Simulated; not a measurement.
**Is this In₂TeH₂ stable against decomposition?**

The calculation used DFT PBE, scalar-relativistic, plane waves, PAW. All cells share a 420 eV cutoff and Γ-centred k meshes spaced at most about 0.3 Å⁻¹ (about 0.25 or finer for metals, 2π included). No spin polarisation.

The zero of energy is the elements' standard structures at the same level (H₂ as a molecule); no fitted shifts are applied.

Temperature and zero-point effects are left out. No dispersion correction is applied, so the spacing and binding between layers, chains or molecules are poorly described (In2TeH2 P-3m1). Spin–orbit coupling, which can matter for Te, is left out. The reference form of Te is held partly by dispersion forces, which this level lacks. With hydrogen, zero-point motion can shift formation energies by some tens of meV/atom.

The competitors are the elements and 6 reference phases of this chemical system (from databases or known types: In2Te3, In2Te5, In3Te4, In4Te3, In7Te10, InTe), relaxed at the same level; other known phases may be missing.

The candidate was reached from: SrZn2Sb2 type (P-3m1).

```yaml
crystal:
  lattice:
    - [4.53457, 0.00000, 0.00000]
    - [-2.26728, 3.92705, 0.00000]
    - [0.00000, 0.00000, 6.07439]
  atoms:
    - { symbol: In, position: [0.33333, 0.66667, 0.27346] }
    - { symbol: In, position: [0.66667, 0.33333, 0.72654] }
    - { symbol: Te, position: [0.00000, 0.00000, 0.00000] }
    - { symbol: H, position: [0.33333, 0.66667, 0.58621] }
    - { symbol: H, position: [0.66667, 0.33333, 0.41379] }
```

**Question.** Into what would it decompose?

**Answer.** Its formation energy is 0.185 eV/atom. The lowest competing mixture at this composition is this:

| phase | space group | source | share of atoms | ΔE_f (eV/atom) |
| --- | --- | --- | --- | --- |
| In | - | element | 0.1333 | -0.0017 |
| H₂ gas | - | element | 0.4000 | 0.000 |
| In4Te3 | Pnnm (No. 58) | Materials Project | 0.4667 | -0.286 |

The lowest database cell of In (-0.0017) lies slightly below the reference, hence the non-zero entry.

The mixture lies at -0.134 eV/atom, and the candidate lies 0.32 eV/atom above it. The candidate matches no cell in the subsets of the Crystallography Open Database and the Materials Project at hand. Such a cell could exist only far from equilibrium.
